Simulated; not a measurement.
Task: SnSb (rock salt, Fm-3m) is relaxed with PBEsol in a plane-wave PAW code. What lattice parameters of the conventional cell result?

Result: a = 6.085 Å.

Task: Is it a metal or does it have a gap at this level?

Result: No gap at this level.

The workflow started from an entry of the Crystallography Open Database (COD), which files this formula under 2 space groups. Whether it is the stable phase at ambient conditions was not checked. Symmetry was held in the PBEsol relaxation; whether a distortion lowers the energy is not shown. Scalar-relativistic: spin–orbit coupling is off unless named, which matters more the heavier the elements.

Potentials: the later of the program's two PAW sets.
